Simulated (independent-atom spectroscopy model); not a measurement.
Calculated: specular X-ray reflectivity by Parratt recursion with Névot-Croce roughness and Henke factors; no beam divergence or background; θ is the grazing angle of incidence, not 2θ. Photon energy 10000 eV (λ = 1.2398 Å).

Q: A film of BN lies on MgO (density 3.58 g/cm³, roughness 0.85 nm). What thickness, density and surface roughness give this curve?

```
θ (°)  log₁₀ R
 0.08     0.00
 0.11     0.00
 0.14     0.00
 0.17    -0.01
  0.2    -0.03
 0.23    -0.57
 0.26    -2.11
 0.29    -1.80
 0.32    -1.65
 0.35    -2.05
 0.38    -3.55
 0.41    -2.79
 0.44    -2.43
 0.47    -2.63
  0.5    -3.44
 0.53    -3.88
 0.56    -3.10
 0.59    -3.08
 0.62    -3.50
 0.65    -4.82
 0.68    -3.85
 0.71    -3.55
 0.74    -3.71
 0.77    -4.37
  0.8    -4.79
 0.83    -4.11
 0.86    -4.02
 0.89    -4.34
 0.92    -5.16
 0.95    -4.81
 0.98    -4.46
 1.01    -4.53
 1.04    -4.99
 1.07    -5.50
  1.1    -5.01
 1.13    -4.86
 1.16    -5.06
 1.19    -5.58
 1.22    -5.64
 1.25    -5.31
 1.28    -5.30
 1.31    -5.59
 1.34    -6.01
 1.37    -5.84
  1.4    -5.67
 1.43    -5.77
 1.46    -6.10
 1.49    -6.31
 1.52    -6.13
 1.55    -6.07
 1.58    -6.24
 1.61    -6.54
 1.64    -6.59
 1.67    -6.47
  1.7    -6.51
 1.73    -6.71
 1.76    -6.92
 1.79    -6.91
 1.82    -6.86
 1.85    -6.96
```

A: The curve was made with thickness 25.3 nm, density 2.01 g/cm³ and roughness 0.59 nm. In a fit the fringe spacing fixes the thickness, the fringe contrast the density (the film is lighter than the substrate, whose critical angle can dominate), and the decay at high angle the roughness. Three successive clear minima on this grid, from 1.49° to 1.76°, give λ/(2Δsin θ) ≈ 26 nm without a refraction correction.
